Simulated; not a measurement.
Computed with an electronic-structure code (plane waves, PAW, 600 eV cutoff): PBEsol, scalar-relativistic, no spin polarisation, Γ-centred 8×8×8 mesh, 0.05 eV Gaussian smearing; PAW files: the program's generated set soft_2.

A crystal of composition XS, relaxed at this level of theory, gives this pattern between 10° and 80°.

Cu Kα1 powder pattern (kinematic, no thermal factors).
```tsv
2θ (°)	relative intensity
21.54	100
24.93	36
35.54	56
41.94	56
43.90	12
51.14	10
56.11	24
57.71	16
63.83	21
68.21	18
75.24	7
79.34	19
```

Q: Which lattice and cell does the pattern come from?

A: Cubic, space group F-43m (No. 216), a = 7.139 Å, b = 7.139 Å, c = 7.139 Å, α = 90.00°, β = 90.00°, γ = 90.00°. The line positions fix the lattice at most, not the space group, and lines under 1 % of the strongest aren't listed; this is the group of the computed cell.

A compound XS has these computed properties.

| Property | Result |
| --- | --- |
| Band gap | 2.08 eV |
| Smallest direct gap | 2.88 eV |
| Formation energy from the elements (0 K, uncorrected) | -1.71 eV/atom |
| Bulk modulus (Birch–Murnaghan) | 28 GPa |
| Pressure derivative B0′ | 4.1 |
| Shear modulus (Hill) | 3.3 GPa |
| Young's modulus | 9.6 GPa |
| Poisson's ratio | 0.44 |
| Elastically stable | barely (least eigenvalue 2.6 GPa), so the shear moduli are uncertain |

Sites: X on 4a, S on 4d.

Q: Which element is X?
A. Th
B. Fr
C. Ac
D. Ra

A: D. X is Ra, so the compound is RaS.

This is a trial structure: the heavier alkaline earths' oxides and chalcogenides take the rock-salt structure.

Semilocal functionals underestimate band gaps, commonly by a third or more. These numbers lack spin–orbit coupling.

Wall times with 2 atoms in the input, where recorded: PBEsol single point (5 runs), 2 to 8.4 s each; PBEsol elastic-constant run, 43 s. They ran on 4 threads (processor not recorded). This isn't a like-for-like benchmark. The program was a development build.
